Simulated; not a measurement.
GaAs:
```cif
data_As2Ga2
_chemical_formula_sum 'Ga2 As2'
_space_group_name_H-M_alt 'P63mc'
_space_group_IT_number 186
_space_group_name_Hall 'P 6c -2c'
_cell_length_a 3.99314
_cell_length_b 3.99314
_cell_length_c 6.58441
_cell_angle_alpha 90.000
_cell_angle_beta 90.000
_cell_angle_gamma 120.000
loop_
_atom_site_label
_atom_site_type_symbol
_atom_site_symmetry_multiplicity
_atom_site_Wyckoff_symbol
_atom_site_fract_x
_atom_site_fract_y
_atom_site_fract_z
_atom_site_occupancy
Ga1 Ga 2 b 0.33333 0.66667 0.00007 1
As1 As 2 b 0.33333 0.66667 0.37393 1
```

Relaxed with r²SCAN.

Task: Decompose the optical modes at the zone centre into irreducible representations, and say which are infrared and Raman allowed.

Result: Point group 6mm: Γ_opt = A1 + 2B1 + E1 + 2E2. Infrared: A1, E1. Raman: A1, E1, E2.

Task: Assign frequencies (DFPT, DFT-r²SCAN with PAW potentials; without the LO–TO term).

Result: E2 61, B1 210, B1 236, E2 254, A1 264, E1 266 cm⁻¹.

Subscripts of B labels follow the axes of the standard setting.

Space group P6_3mc (wurtzite). The workflow started from a Materials Project entry (that database holds measured and hypothetical structures alike); the Crystallography Open Database copy checked does not list it. It is not the phase usual at ambient conditions (space group No. 216). Symmetry was held in the r²SCAN relaxation; whether a distortion lowers the energy is not shown.

Potentials: the earlier of the program's two PAW sets. The files were generated under PBE; for other functionals the program regenerates the frozen cores, and for LDA and PBEsol the local potential too.
